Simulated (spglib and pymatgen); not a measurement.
LiC in Immm

Space group Immm (No. 71); a = 3.592 Å, b = 4.802 Å, c = 5.331 Å, α = β = γ = 90.00°

```json
[
 {"atom": "Li", "site": "4j", "symmetry": "mm2", "x": "0.0000", "y": "0.5000", "z": "0.2393"},
 {"atom": "C", "site": "4g", "symmetry": "m2m", "x": "0.0000", "y": "0.1303", "z": "0.0000"}
]
```

The cell is strained by -2 % along [100]; perpendicular directions and fractional coordinates are kept.

### Question
Give the symmetry of the changed crystal and its independent sites.

### Answer
Orthorhombic, point group mmm (order 8, from 8), Pearson symbol oI8. Geometry alone; nothing is said of energy. Sites in one of the equivalent settings:

Space group Immm (No. 71); a = 3.520 Å, b = 4.802 Å, c = 5.331 Å, α = 90.00°, β = 90.00°, γ = 90.00°

```csv
atom,site,symmetry,x,y,z
Li,4j,mm2,0.0000,0.5000,0.2393
C,4g,m2m,0.0000,0.1303,0.0000
```

Coordinates from mp-1378 of the Materials Project (computed, not measured). Analysis: spglib and pymatgen, 0.01 Å.
